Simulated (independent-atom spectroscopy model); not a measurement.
# X-ray reflectivity of MgF₂ / ZnO / Cr / Ni / Al₂O₃

Model calculation of the specular X-ray reflectivity by Parratt recursion with Névot-Croce roughness and Henke factors; no beam divergence or background; θ is the grazing angle of incidence, not 2θ. Photon energy 8047.8 eV; layers from the top.

```tsv
layer	density (g/cm³)	thickness (nm)	roughness of its top (nm)
MgF₂	2.89	24.7	0.3
ZnO	5.28	49.9	0.65
Cr	7.03	2.25	0.57
Ni	7.66	40.8	0.61
Al₂O₃	3.95	substrate	0.3
```

(θ (°), log₁₀ R): (0.060, 0.00), (0.070, 0.00), (0.080, 0.00), (0.090, 0.00), (0.100, 0.00), (0.110, 0.00), (0.120, 0.00), (0.130, -0.01), (0.140, -0.01), (0.150, -0.01), (0.160, -0.01), (0.170, -0.01), (0.180, -0.01), (0.190, -0.01), (0.200, -0.01), (0.210, -0.01), (0.220, -0.02), (0.230, -0.02), (0.240, -0.03), (0.250, -0.04), (0.260, -0.07), (0.270, -0.17), (0.280, -0.23), (0.290, -0.13), (0.300, -0.09), (0.310, -0.11), (0.320, -0.38), (0.330, -0.37), (0.340, -0.64), (0.350, -0.82), (0.360, -0.60), (0.370, -0.68), (0.380, -1.34), (0.390, -1.57), (0.400, -1.40), (0.410, -0.95), (0.420, -1.48), (0.430, -1.21), (0.440, -1.87), (0.450, -1.64)

The reflectivity stays below one half from 0.32° on. Away from its ends the grid shows 5 minima deeper than 0.02 in log₁₀ R, and log₁₀ R is -1.6 at 0.45°. Above the critical angle this step would barely resolve the fastest fringes.
